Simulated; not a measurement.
In plane-wave PAW PBEsol, Zr in the hexagonal phase (P6/mmm; Zr on 1b, Zr on 2c) relaxes to a = 4.972 Å, c = 3.111 Å.

Electronic character: metallic (no gap).

This is a known high-pressure phase of the composition, computed here at zero pressure and temperature. The PBEsol relaxation kept the symmetry of its start; whether a distortion lowers the energy is not shown. The run is not spin-polarised. Axis ratios of metals converge slowly with the k-mesh, so a and c are less sure than the volume. Scalar-relativistic: spin–orbit coupling is off unless named, which matters more the heavier the elements.

Potentials: the later of the program's two PAW sets.
